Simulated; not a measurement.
How far is this Ga₂BAs₃ from the hull?

Level of theory: DFT PBE, scalar-relativistic, plane waves, PAW. Settings: cutoff 420 eV, Γ-centred meshes spaced at most about 0.3 Å⁻¹, and about 0.25 Å⁻¹ or finer for metals (2π included), Gaussian smearing. No spin polarisation.

Energies over the elements count from the elements' standard structures at the same level, with no fitted energy shifts.

Temperature and zero-point effects are left out. The reference form of As is held partly by dispersion forces, which this level lacks.

The competitors are the elements and 4 reference phases of this chemical system (from databases or known types: B6As, BAs, Ga3As, GaAs), relaxed at the same level; other known phases may be missing.

The candidate was reached from: Sc2Co3Si type (P6_3/mmc).

```cif
data_structure
_symmetry_space_group_name_H-M 'P 1'
_symmetry_Int_Tables_number 1
_cell_length_a 6.4079
_cell_length_b 6.4079
_cell_length_c 6.2704
_cell_angle_alpha 90.000
_cell_angle_beta 90.000
_cell_angle_gamma 120.000
_cell_volume 222.97
loop_
_atom_site_label
_atom_site_type_symbol
_atom_site_fract_x
_atom_site_fract_y
_atom_site_fract_z
_atom_site_occupancy
Ga1 Ga 0.33333 0.66667 0.95578 1
Ga2 Ga 0.66667 0.33333 0.45578 1
Ga3 Ga 0.33333 0.66667 0.54422 1
Ga4 Ga 0.66667 0.33333 0.04422 1
B1 B 0.00000 0.00000 0.00000 1
B2 B 0.00000 0.00000 0.50000 1
As1 As 0.14607 0.29213 0.25000 1
As2 As 0.85393 0.14607 0.75000 1
As3 As 0.70787 0.85393 0.25000 1
As4 As 0.85393 0.70787 0.75000 1
As5 As 0.14607 0.85393 0.25000 1
As6 As 0.29213 0.14607 0.75000 1
```

**Question.** Is it stable, and against what?

**Answer.** Not stable. Its formation energy is 0.475 eV/atom. The lowest competing mixture at this composition is this:

```json
{"phase": "As", "space group": "-", "source": "element", "share of atoms": "0.1389", "ΔE_f (eV/atom)": "-0.0005"}
{"phase": "B6As", "space group": "R-3m (No. 166)", "source": "Materials Project", "share of atoms": "0.1944", "ΔE_f (eV/atom)": "-0.174"}
{"phase": "GaAs", "space group": "F-43m (No. 216)", "source": "COD", "share of atoms": "0.6667", "ΔE_f (eV/atom)": "-0.352"}
```

The lowest database cell of As (-0.0005) lies slightly below the reference, hence the non-zero entry.

The mixture lies at -0.269 eV/atom, and the candidate lies 0.74 eV/atom above it. The candidate matches no cell in the subsets of the Crystallography Open Database and the Materials Project at hand. A phase this far over the hull is unlikely to be made.
